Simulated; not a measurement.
GeSe:
```
CELL_PARAMETERS angstrom
     11.01484     0.00000     0.00000
      0.00000     3.79019     0.00000
      0.00000     0.00000     4.58926
ATOMIC_POSITIONS crystal
  Ge 0.12544 0.25000 0.11773
  Ge 0.87456 0.75000 0.88227
  Ge 0.37456 0.75000 0.61773
  Ge 0.62544 0.25000 0.38227
  Se 0.85119 0.25000 0.51253
  Se 0.14881 0.75000 0.48747
  Se 0.64881 0.75000 0.01253
  Se 0.35119 0.25000 0.98747
```

Relaxed with r²SCAN+D4. Special points in fractions of this cell's reciprocal vectors: Γ (0.000, 0.000, 0.000); X (0.500, 0.000, 0.000); S (0.500, 0.500, 0.000); Y (0.000, 0.500, 0.000); Z (0.000, 0.000, 0.500); U (0.500, 0.000, 0.500); R (0.500, 0.500, 0.500); T (0.000, 0.500, 0.500).

Task: List the band energies nearest the valence-band maximum at these points for r²SCAN+D4 (plane waves, PAW).

Result: In eV from the valence-band maximum; about four levels below and three above (degenerate sets whole), none deeper than 8.9 eV; points with the same levels are listed once.

```json
[
 {"k": "Γ", "below": "-1.51 -0.97 -0.96 0.00", "above": "1.07 2.63 2.86"},
 {"k": "X", "below": "-1.75 -1.75 -0.45 -0.45", "above": "2.38 2.38 2.67 2.67"},
 {"k": "S", "below": "-1.73 -1.73 -1.73 -1.73", "above": "1.75 1.75 1.75 1.75"},
 {"k": "Y", "below": "-1.71 -1.71 -1.34 -1.34", "above": "1.35 1.35 1.60 1.60"},
 {"k": "Z", "below": "-1.01 -1.01 -0.39 -0.39", "above": "1.64 1.64 2.38 2.38"},
 {"k": "U", "below": "-0.76 -0.76 -0.45 -0.45", "above": "1.68 1.68 2.24 2.24"},
 {"k": "R", "below": "-1.49 -1.49 -1.49 -1.49", "above": "2.87 2.87 2.87 2.87"},
 {"k": "T", "below": "-2.06 -2.06 -1.50 -1.50", "above": "3.14 3.14 3.33 3.33"}
]
```

Space group Pnma. The r²SCAN+D4 relaxation kept the symmetry of its start. Spin–orbit coupling is left out wherever it is not named.

Potentials: the earlier of the program's two PAW sets. The files were generated under PBE; for other functionals the program regenerates the frozen cores, and for LDA and PBEsol the local potential too.
